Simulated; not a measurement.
Generalised stacking fault of NbN (rock salt) on the {100} plane. The cell below holds the perfect crystal with the plane normal along z; tilting its third vector by the shift puts one fault into each cell, between planes 2.21 Å apart, at fixed cell height.

```
NbN
1.0
    3.12630     0.00000     0.00000
    0.00000     3.12630     0.00000
    1.56315     1.56315     6.63188
N Nb
3 3
Direct
  0.00000   0.00000   0.83333
  0.33333   0.33333   0.16667
  0.66667   0.66667   0.50000
  0.50000   0.50000   0.83333
  0.83333   0.83333   0.16667
  0.16667   0.16667   0.50000
```

In-plane vectors a = (3.126, 0.000) Å, b = (0.000, 3.126) Å, area 9.77 Å². The shift is x·a + y·b, and the map repeats with period 1 in x and y. The shift is rigid: no atom relaxes. γ = [E(shift) − E(0)] / area.

These are PBE (plane waves to 420 eV, PAW, scalar-relativistic) values and carry that method's errors. k mesh 13×13×13 (Γ-centred), Fermi-Dirac smearing 0.05 eV. Stress and pressure are positive under compression. Points where atoms come too close for the PAW data are left out (x in tables, blank in figures). Faults lie only 6.6 Å apart, and holding the cell height and the atoms raises γ above its relaxed value. NbN is run without spin polarisation. NbN was relaxed with its symmetry unable to fall. This is a high-temperature form of NbN. The last digit holds for this mesh only.

Changes of σ normal to the fault (GPa) from the point x = 0.000, y = 0.000 when one coordinate moves alone (two changes are said to add if the coupling is within 5 % of the smaller one, nearly so within 20 %):

```csv
point,change
"x = 0.167, y = 0.000",-2.07
"x = 0.333, y = 0.000",5.36
"x = 0.500, y = 0.000",16.15
"x = 0.667, y = 0.000",5.36
"x = 0.833, y = 0.000",-2.07
"x = 0.000, y = 0.167",-2.07
"x = 0.000, y = 0.333",5.36
"x = 0.000, y = 0.500",16.15
"x = 0.000, y = 0.667",5.36
"x = 0.000, y = 0.833",-2.07
```

What is the change at x = 0.833, y = 0.667, where both move, and how far is it from the sum?

The sum of the single changes is -2.07 + (5.36) = 3.29; the calculation gives 19.15, so the coupling contributes 15.86 (over 20 % of the smaller single change, not additive).

(The slope of γ gives the shear force per area between the displaced halves; near zero shift its curvature is an elastic stiffness.)
